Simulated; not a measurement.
**17O nuclear quadrupole resonance in VGaTe2O8**

Cell: a measured structure from the Crystallography Open Database (COD), ions relaxed with PBE at fixed cell.

Space group P2_1/c (No. 14); a = 7.9198, b = 4.9169, c = 17.7590 Å, β = 112.61°.

| site | Wyckoff | site symmetry | x | y | z |
| --- | --- | --- | --- | --- | --- |
| V | 4e | 1 | 0.7196 | 0.7192 | 0.0723 |
| Ga | 4e | 1 | 0.0149 | 0.2329 | 0.1753 |
| Te9 | 4e | 1 | 0.3389 | 0.7504 | 0.2796 |
| Te13 | 4e | 1 | 0.2056 | 0.6622 | 0.0680 |
| O17 | 4e | 1 | 0.2451 | 0.0552 | 0.2108 |
| O21 | 4e | 1 | 0.0325 | 0.4019 | 0.0746 |
| O25 | 4e | 1 | 0.7731 | 0.4315 | 0.1391 |
| O29 | 4e | 1 | 0.8945 | 0.0579 | 0.2485 |
| O33 | 4e | 1 | 0.9011 | 0.9324 | 0.0955 |
| O37 | 4e | 1 | 0.3727 | 0.5831 | 0.1789 |
| O41 | 4e | 1 | 0.3413 | 0.4001 | 0.0312 |
| O45 | 4e | 1 | 0.5512 | 0.8803 | 0.0838 |

One atom of each set is listed.

All values are calculated (DFT, r2SCAN, plane waves and PAW, scalar-relativistic, 500 eV cutoff, Γ-centred 3×4×2 k-points, Fermi–Dirac smearing 0.02 eV), not measured.

17O: I = 5/2, Q = -25.58 mb (year-2017 value). Static lattice, zero field.

Question: At which frequencies do the 17O NQR lines lie?

Answer: For I = 5/2 and η = 0 the lines are 3|C_Q|/20 and twice that; η pulls their ratio below 2. At large η the states mix, and weaker lines appear at sums of the main ones; lines under 5 % of the strongest are left out.

```tsv
site	atoms	V_zz (10²¹ V/m²)	C_Q (MHz)	η	line frequencies (MHz)
O17	4	12.67	-7.84	0.43	1.39, 2.27
O21	4	10.99	-6.80	0.73	1.49, 1.88, 3.37
O25	4	-5.45	3.37	0.60	0.672, 0.953
O29	4	-10.98	6.79	0.80	1.56, 1.86, 3.42
O33	4	3.47	-2.15	0.80	0.495, 0.587, 1.08
O37	4	11.10	-6.87	0.83	1.62, 1.87, 3.49
O41	4	10.58	-6.54	0.29	1.07, 1.93
O45	4	-1.71	1.06	0.21	0.167, 0.315
```

At O25 V_zz stands upright on the plane through its three neighbours (within 5°). At O41 V_zz points along the longer of its two bonds, to Te (within 7°).

The largest force is 0.8 eV/Å, so the atoms aren't at the calculated equilibrium and relaxing them would move these values. Without spin–orbit coupling the gradients at and beside Te can be off by some per cent, at some sites by more.

The run behind this (48 atoms in its input) took 2.5 min (wall time) on 4 threads of Arm Neoverse V1. Launch command: `dft run input.yaml --threads 4 --pin off --max-ram 8192MiB --backend cpu --events-out ev --progress --plain --runs-dir out`. The host was shared with other jobs. The program was a development build.
